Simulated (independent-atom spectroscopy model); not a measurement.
# NaFe₄Sb₁₂: electron backscattering and penetration

Material: NaFe₄Sb₁₂, density 7.325 g/cm³ (from a DFT-relaxed cell). Monte Carlo simulation with 6000 electron tracks, free-atom Dirac elastic cross sections and the Joy-Luo stopping power; no straggling, secondaries or channelling.

Input settings:

```yaml
task: "sem"
elements: ["Na", "Fe", "Sb"]
counts: [1, 4, 12]
density: 7.325   # g/cm^3
beam_energy: [3, 15, 30]   # keV
tilt: 45   # deg
```

Beam tilt 45° from the normal.

| beam (keV) | backscatter coefficient | mean exit energy / beam energy | depth holding 99 % of tracks (nm) | median deposition depth (nm) | radius holding 90 % of exits (nm) |
| --- | --- | --- | --- | --- | --- |
| 3 | 0.45 | 0.75 | 67 | 18 | 37 |
| 15 | 0.48 | 0.78 | 790 | 210 | 440 |
| 30 | 0.50 | 0.78 | 2400 | 670 | 1300 |

Run: 1.5 s of CPU time on 1 thread of Intel(R) Xeon(R) Processor @ 2.60GHz (shared host), peak memory 0.87 GiB.
